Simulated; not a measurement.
TiRh₃ in space group I4/mmm (No. 139; Rh on 2b, Rh on 4d, Ti on 2a) at seven volumes, PBEsol (plane waves, PAW), shape and atoms relaxed at each. One row is withheld.

| V (Å³/atom) | P (GPa) |
|---|---|
| 12.567 | 29.91 |
| 12.981 | 18.18 |
| 13.395 | ? |
| 13.810 | 0.00 |
| 14.224 | -6.98 |
| 14.638 | -12.84 |
| 15.052 | -17.76 |

Task: Fit the shown pressures and predict the withheld one.

Result: P = (3/2)B₀(x^(7/2) − x^(5/2))[1 + (3/4)(B′ − 4)(x − 1)] with x = (V₀/V)^(2/3). Least squares on the six rows gives V₀ = 13.810 Å³/atom, B₀ = 253 GPa, B′ = 4.77. At V = 13.395, x = 1.0205 and P = 8.30 GPa. The run itself gave 8.31 GPa.

A made-up cell: these elements were put on the sites of a structure type; neither database checked (COD, Materials Project) lists it. COD files the formula under space group No. 221, so this cell is another polymorph or a model. Its standing as an ambient phase is unchecked. The cell was relaxed with PBEsol under the symmetry of its start; of distortions, only those at the zone centre were tested. No spin polarisation was allowed.

Potentials: the earlier of the program's two PAW sets. The files were generated under PBE; for other functionals the program regenerates the frozen cores, and for LDA and PBEsol the local potential too.
